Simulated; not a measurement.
### Question
HgI2 in space group Cmc2_1 (No. 36; Hg on 4a, I on 4a, I on 4a) is relaxed with r²SCAN+D4 (plane waves, PAW). What lattice parameters of the conventional cell result?

### Answer
a = 4.735 Å, b = 7.470 Å, c = 13.908 Å.

### Question
Give the free coordinates with the occupied sites.

### Answer
In one choice of origin and axes:

```csv
atom,site,symmetry,x,y,z
Hg,4a,m..,0.0000,0.3461,0.0010
I,4a,m..,0.0000,0.6013,0.1334
I,4a,m..,0.0000,0.0900,0.8689
```

### Question
Is it a metal or does it have a gap at this level?

### Answer
A gap of 2.28 eV, indirect.

The workflow started from a Materials Project entry (that database holds measured and hypothetical structures alike); the Crystallography Open Database files this formula in space group No. 36, but the cells were not matched. Its standing as an ambient phase is unchecked. The r²SCAN+D4 relaxation kept the symmetry of its start; whether a distortion lowers the energy is not shown. Scalar-relativistic: spin–orbit coupling is off unless named, which matters more the heavier the elements.

Potentials: the later of the program's two PAW sets.
